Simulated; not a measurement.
According to DFT-PBEsol with PAW potentials, AgW in the CsCl type structure (Pm-3m) relaxes to a = 3.176 Å. Against the elements it lies at 1.14 eV/atom, with no fitted shifts.

Electronic character: metallic (no gap). Gap from PBEsol with spin–orbit coupling: none (metallic).

An equation-of-state fit gives a bulk modulus of 225 GPa. The relaxed-ion elastic constants in GPa are C11 = 78.2, C12 = 298, C44 = 146. The highest mode at Γ lies at 159 cm^-1.

The start of the workflow was typed in or built on a structure type; neither database checked (COD, Materials Project) lists it. Whether it is the stable phase at ambient conditions was not checked. The cell was relaxed with PBEsol under the symmetry of its start. At this level the phase is mechanically unstable. The run is not spin-polarised. Its formation energy is positive at this level, so the cell may be metastable or incomplete. As this level gives no gap, shear constants depend on the k-mesh and smearing (Fermi–Dirac, 0.1 eV here). As this level gives no gap, phonon frequencies hold no LO–TO term and depend on the k-mesh and smearing (Fermi–Dirac, 0.1 eV here). The references are the lowest solids computed at this level, not always the standard phases. Scalar-relativistic: spin–orbit coupling is off unless named, which matters more the heavier the elements.

Potentials: the earlier of the program's two PAW sets. The files were generated under PBE; for other functionals the program regenerates the frozen cores, and for LDA and PBEsol the local potential too.
